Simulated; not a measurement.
# ²H nuclear quadrupole resonance in NaInH8N2F6

Cell: a computed structure from the Materials Project (it need not be an observed phase), atoms as given.

Space group Fm-3m (No. 225); a = 8.7674 Å.

| site | Wyckoff | site symmetry | x | y | z |
| --- | --- | --- | --- | --- | --- |
| Na | 4a | m-3m | 0.0000 | 0.0000 | 0.0000 |
| In | 4b | m-3m | 0.5000 | 0.5000 | 0.5000 |
| H | 32f | .3m | 0.3178 | 0.3178 | 0.1822 |
| N | 8c | -43m | 0.2500 | 0.2500 | 0.2500 |
| F | 24e | 4m.m | 0.5000 | 0.5000 | 0.2583 |

One atom of each set is listed; the run and its k-mesh use a cell of 18 atoms with edges of 6.20, 6.20, 6.20 Å.

All values are calculated (DFT, r2SCAN, plane waves and PAW, scalar-relativistic, 500 eV cutoff, Γ-centred 5×5×5 k-points, Fermi–Dirac smearing 0.02 eV), not measured.

²H: I = 1, Q = 2.858 mb (year-2017 value). Static lattice, zero field.

Task: At which frequencies do the ²H NQR lines lie?

Result: For I = 1 the lines are ν± = (3/4)|C_Q|(1 ± η/3) and ν₀ = |C_Q|η/2.

```tsv
site	atoms	V_zz (10²¹ V/m²)	C_Q (MHz)	η	line frequencies (MHz)
H	8	3.05	0.211	0.00	0.158
```

An axis of threefold or higher order runs through H, so V_zz lies along it and η is zero.

The largest force is 0.3 eV/Å, so the atoms aren't at the calculated equilibrium and relaxing them would move these values. The lattice is static: at room temperature ammonium may turn and average the couplings of its hydrogen.

Time and hardware: the run behind this (18 atoms in its input) took 26 s of wall time on one thread of Arm Neoverse V1. Command: `dft run input.yaml --threads 1 --pin off --max-ram 2560MiB --backend cpu --events-out ev --progress --plain --runs-dir out`. The host was shared, and the program was a development build.
